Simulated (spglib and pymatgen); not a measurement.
Space group Pm-3m (No. 221); a = b = c = 4.4250 Å, α = β = γ = 90.00°

| atom | site | symmetry | x | y | z |
|---|---|---|---|---|---|
| Rb | 1a | m-3m | 0.0000 | 0.0000 | 0.0000 |
| Cd | 1b | m-3m | 0.5000 | 0.5000 | 0.5000 |
| F | 3c | 4/mm.m | 0.0000 | 0.5000 | 0.5000 |

### Question
Expand the sites to the full conventional cell.

### Answer
5 atoms, in fractional coordinates:

```
atom       x       y       z
----  ------  ------  ------
Rb    0.0000  0.0000  0.0000
Cd    0.5000  0.5000  0.5000
F     0.0000  0.5000  0.5000
F     0.5000  0.0000  0.5000
F     0.5000  0.5000  0.0000
```

The structure is the DFT-relaxed one (GGA, GGA+U or r2SCAN) of Materials Project entry mp-6951. By spglib and pymatgen, symprec 0.01 Å.
